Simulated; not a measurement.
GaFe3 (Cu3Au type), relaxed with PBEsol (plane waves, PAW): a = b = c = 3.598 Å, α = β = γ = 90.00°.

```
Property                                                                       Result
---------------------------  --------------------------------------------------------
ΔH_f (eV/atom)                                                                  -0.14
B₀ by P(V) fit (GPa)                                                              188
spin order and moments (μB)  ferromagnetic; net 1.71 per atom; largest site about 2.4
```

Problem. The same phase is relaxed and computed with r²SCAN in the same code. What are the cell and these values now?

Solution. a = 3.641 Å, b = 3.641 Å, c = 3.641 Å, α = 90.00°, β = 90.00°, γ = 90.00°.

* **ΔH_f (eV/atom)**: -0.13
* **B₀ by P(V) fit (GPa)**: 168
* **spin order and moments (μB)**: ferromagnetic; net 1.81 per atom; largest site about 2.6

Spin orders computed, not proven ground states: GaFe3, Cu3Au type with PBEsol ferromagnetic; GaFe3, Cu3Au type with r²SCAN ferromagnetic. Standing as an ambient phase not checked: GaFe3, Cu3Au type. All cells were relaxed under the symmetry of their starts (and spin orders); stability against distortions was not tested throughout. Scalar-relativistic: spin–orbit coupling is off unless named, which matters more the heavier the elements.

Potentials: the later of the program's two PAW sets.

The program is a plane-wave DFT code.

Formation energies count from the lowest solids of the elements computed at the same level, not from gases.
